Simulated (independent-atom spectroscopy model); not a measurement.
k-ratios are calculated against notional pure-element standards by Monte Carlo with 8000 tracks; absorption is included, secondary fluorescence is not, and H to Be give no line.

Problem. At 5 keV and take-off angle 40° a compound of density 7.5 g/cm³ gives the k-ratios W Mα 0.629, S Kα 0.342. It holds only these elements. What is its simplest formula?

Solution. The composition follows by iterating the matrix correction: WS₂, with mass fractions W 74.1 %, S 25.9 %. The matrix corrections, mass fraction over k-ratio, are W 1.18, S 0.76; the escaping fractions of the generated X-rays are W 0.96, S 0.91.

Run: 0.17 s of CPU time on 1 thread of Intel(R) Xeon(R) Processor @ 2.60GHz (shared host), peak memory 0.87 GiB. The time includes the standards where they had not yet been cached.
